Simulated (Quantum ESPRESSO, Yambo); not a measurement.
## CdI₂: DFT and GW levels

```cif
data_Cd2I4
_chemical_formula_sum 'Cd2 I4'
_space_group_name_H-M_alt 'P63mc'
_space_group_IT_number 186
_space_group_name_Hall 'P 6c -2c'
_cell_length_a 4.24131
_cell_length_b 4.24131
_cell_length_c 13.63963
_cell_angle_alpha 90.000
_cell_angle_beta 90.000
_cell_angle_gamma 120.000
loop_
_atom_site_label
_atom_site_type_symbol
_atom_site_symmetry_multiplicity
_atom_site_Wyckoff_symbol
_atom_site_fract_x
_atom_site_fract_y
_atom_site_fract_z
_atom_site_occupancy
Cd1 Cd 2 b 0.66667 0.33333 0.99998 1
I1 I 2 a 0.00000 0.00000 0.12680 1
I2 I 2 b 0.66667 0.33333 0.37323 1
```

Cell and atoms were relaxed with PBE+D3(BJ) from Materials Project entry mp-28248, within its symmetry.

Starting point: PBEsol (pw.x of Quantum ESPRESSO, ONCV potentials, scalar-relativistic). G0W0 in Yambo: 3×3×1 Γ-centred k mesh, bands 9 to 326 and a 7 Ry block in the screening, 326 bands in G with the Bruneval-Gonze terminator, plasmon pole fitted at 27.2 eV.

The PBEsol gap along the band path comes out as 2.09 eV, the PBEsol gap between the mesh's edge points (Γ → Γ) comes out as 2.31 eV and the G0W0 gap between the same points is 3.67 eV. The estimate of the fundamental G0W0 gap (path gap plus the correction; the mesh misses a band edge) is 3.44 eV.

```tsv
k point	band	E PBEsol (eV)	E QP (eV)	shift (eV)	Z
Γ	VB	0.00	-0.83	-0.83	0.80
Γ	CB	2.31	2.84	0.53	0.82
K	VB	-0.26	-1.10	-0.84	0.80
K	CB	3.02	3.56	0.54	0.81
```

Energies count from the PBEsol valence-band maximum.

Nearest settings tried, and what they do to the gap: 208 bands in G: +2 meV; 208 bands in W, 208 bands in G: +23 meV; 3 Ry block (141 vectors against 459): -136 meV. Not varied: mesh. So the settings aren't converged at that level. The k mesh is coarse.

Spin-orbit coupling is left out, which matters for elements this heavy: edges can move by tenths of an eV.

This is not the ordinary phase of the substance.
